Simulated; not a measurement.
# Structures of Hf$_{2}$Pb: which is lowest?

Plane-wave DFT with scalar-relativistic PAW potentials, cutoff 420 eV, Γ-centred meshes chosen by cell and gap, Gaussian smearing with energies taken to zero width. Every cell was relaxed (cell and atoms) in a run of its own, within the symmetry of its start. Functional: PBE.

Relaxed structures (starts from databases or built by putting these elements on another compound's sites):
A. Fm-3m, 3 atoms in the computed cell, a = 6.794 Å; sites (symmetry × multiplicity) Hf -43m × 8, Pb m-3m × 4; start: built
B. I4/mcm, 6 atoms in the computed cell, a = 6.977 Å, c = 5.782 Å; sites (symmetry × multiplicity) Hf m.2m × 8, Pb 422 × 4; start: built

Q: Rank them by energy. Could pressure change the order?

A:
```csv
structure,group,E − E(lowest) (meV/atom),V (Å³/atom),gap on mesh (eV)
B,I4/mcm,0.0,23.46,0.00
A,Fm-3m,437,26.14,0.00
```

B is lowest, 437 meV/atom under A. The lowest is also the densest of these, so pressure wouldn't bring one of the others in at first order. Other structures may lie lower than all of these, and vibrations aren't counted.

Spin-orbit coupling is left out, which matters for the bands of heavy elements. For Tl, Pb and Bi spin-orbit coupling shifts energies too.

Time and hardware: of two timed runs behind this (PBE cell relaxation; inputs of 3 to 6 atoms), the shorter took 26 s of wall time and the longer 2.8 min, on one thread of Arm Neoverse V2 or Intel Xeon at 2.7 GHz. The hosts were shared with other jobs. The program was a development build.
